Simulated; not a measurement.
Ta2Si:
```xyz
6
Lattice="-3.0963 3.0963 2.5411 3.0963 -3.0963 2.5411 3.0963 3.0963 -2.5411" Properties=species:S:1:pos:R:3 pbc="T T T"
Ta     2.0848     1.0115     2.5411
Ta     1.0115     2.0848     0.0000
Ta    -1.0115     2.0848     2.5411
Ta     4.1077     1.0115     0.0000
Si     0.0000     0.0000     1.2706
Si     0.0000     0.0000     3.8117
```

Relaxed with PBE. Special points in fractions of this cell's reciprocal vectors: Γ (0.000, 0.000, 0.000); X (0.000, 0.000, 0.500); M (-0.500, 0.500, 0.500); Z (0.418, 0.418, -0.418); Z0 (-0.418, 0.582, 0.418); P (0.250, 0.250, 0.250); N (0.000, 0.500, 0.000).

Question: List the band energies nearest the Fermi level at these points for the unnamed program at the PBE level (PAW).

Answer: In eV from the Fermi level; about four levels below and three above (degenerate sets whole), none deeper than 8.9 eV; points with the same levels are listed once.

```tsv
k	below	above
Γ	-2.49 -2.49 -2.46 -2.01	0.19 0.20 0.89
X	-2.17 -1.96 -1.46 -0.19	0.02 0.07 0.64
M	-1.02 -0.99 -0.99 -0.21	0.24 0.70 0.70
Z	-0.93 -0.93 -0.65 -0.31	0.43 0.43 0.90
P	-1.88 -1.88 -1.10 -1.10	0.74 0.74 1.78 1.78
N	-1.94 -1.94 -1.08 -1.08	0.68 0.68 1.85 1.85
```

Space group I4/mcm. The workflow started from a Materials Project entry (that database holds measured and hypothetical structures alike); the Crystallography Open Database copy checked does not list it. Its standing as an ambient phase is unchecked. Symmetry was held in the PBE relaxation; whether a distortion lowers the energy is not shown. The run is not spin-polarised. Scalar-relativistic: spin–orbit coupling is off unless named, which matters more the heavier the elements.

Potentials: the later of the program's two PAW sets.
